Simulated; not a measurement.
CdTe (zinc blende, F-43m) at seven volumes, the unnamed program at the HSE06 level (PAW), scaled uniformly. One row is withheld.

```tsv
V (Å³/atom)	P (GPa)	gap on the k-mesh (eV)
32.172	4.64	1.82
33.232	2.82	1.71
34.293	1.29	1.60
35.353	0.00	1.50
36.414	-1.10	1.40
37.475	?	?
38.535	-2.80	1.21
```

Q: Fit the shown pressures and predict the withheld one.

A: Third-order Birch–Murnaghan: P = (3/2)B₀(x^(7/2) − x^(5/2))[1 + (3/4)(B′ − 4)(x − 1)] with x = (V₀/V)^(2/3). Least squares on the six rows gives V₀ = 35.350 Å³/atom, B₀ = 39.60 GPa, B′ = 4.62. At V = 37.475, x = 0.9618 and P = -2.02 GPa. The run itself gave -2.02 GPa.

Q: Do the same for the gap.

A: A parabola in y = ln(V/V₀) gives E_g = 1.50 + (-3.4)y + (0)y² eV; at y = 0.0584 that is 1.30 eV. The run gave 1.30 eV.

The cell was relaxed with HSE06 under the symmetry of its start. Spin–orbit coupling is left out wherever it is not named.

Potentials: the earlier of the program's two PAW sets. The files were generated under PBE; for other functionals the program regenerates the frozen cores, and for LDA and PBEsol the local potential too.
